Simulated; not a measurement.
Simulated powder pattern, Mo Kα, λ = 0.71073 Å (kinematic, ideal powder, no thermal factors, no anomalous dispersion; the 30 strongest lines at most, above 1 %, up to 2θ = 45°):

| 2θ (°) | I/Imax (%) |
|---|---|
| 9.81 | 20 |
| 10.15 | 44 |
| 14.13 | 100 |
| 14.37 | 53 |
| 19.69 | 26 |
| 20.37 | 47 |
| 22.20 | 11 |
| 22.66 | 8.7 |
| 22.81 | 10 |
| 24.46 | 25 |
| 24.88 | 42 |
| 28.48 | 31 |
| 28.97 | 15 |
| 30.31 | 8.6 |
| 30.65 | 3.5 |
| 31.49 | 10 |
| 32.37 | 9.4 |
| 32.47 | 10 |
| 35.27 | 15 |
| 36.80 | 2.3 |
| 37.18 | 2.2 |
| 37.80 | 12 |
| 38.27 | 12 |
| 38.55 | 11 |
| 40.00 | 2.4 |
| 41.43 | 4.2 |
| 42.42 | 2.8 |
| 42.72 | 4.2 |
| 43.31 | 3.7 |
| 43.98 | 7.1 |

The pattern belongs to a structure relaxed with plane-wave PAW PBEsol.

Question: Which of these materials gives this?
A. LaNbN3, cubic perovskite
B. HfGeO, P4/nmm (Hf on 2c, Ge on 2a, O on 2c)
C. CaNbO2F, P4/mmm (Ca on 1d, Nb on 1a, O on 2f, F on 1b)
D. CoO, NiAs type

Answer: C, CaNbO2F, P4/mmm (Ca on 1d, Nb on 1a, O on 2f, F on 1b)

Question: Give the lattice parameters.

Answer: a = 4.019 Å, c = 4.156 Å.

The start of the workflow was typed in or built on a structure type; neither database checked (COD, Materials Project) lists it. Whether it is the stable phase at ambient conditions was not checked. The PBEsol relaxation kept the symmetry of its start. At this level the phase is dynamically unstable (imaginary phonons). The workflow began spin-polarised and lost its moments. The cell computed holds one magnetic atom, so no antiferromagnetic order was within reach.

Potentials: the earlier of the program's two PAW sets. The files were generated under PBE; for other functionals the program regenerates the frozen cores, and for LDA and PBEsol the local potential too.
